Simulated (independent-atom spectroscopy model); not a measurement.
**Sr₂Si₂CuO₇: electron backscattering and penetration**

Material: Sr₂Si₂CuO₇, density 3.926 g/cm³ (from a DFT-relaxed cell). Monte Carlo simulation with 6000 electron tracks, free-atom Dirac elastic cross sections and the Joy-Luo stopping power; no straggling, secondaries or channelling.

Input settings:

```yaml
task: "sem"
elements: ["Sr", "Si", "Cu", "O"]
counts: [2, 2, 1, 7]
density: 3.926   # g/cm^3
beam_energy: [3, 10, 30]   # keV
tilt: 60   # deg
```

Beam tilt 60° from the normal.

```
beam (keV)  backscatter coefficient  mean exit energy / beam energy  depth holding 99 % of tracks (nm)  median deposition depth (nm)  radius holding 90 % of exits (nm)
         3                     0.44                            0.71                                 91                            22                                 63
        10                     0.45                            0.75                                630                           170                                430
        30                     0.47                            0.76                               4100                          1100                               2700
```

Run: 1.1 s of CPU time on 1 thread of Intel(R) Xeon(R) Processor @ 2.60GHz (shared host), peak memory 0.87 GiB.
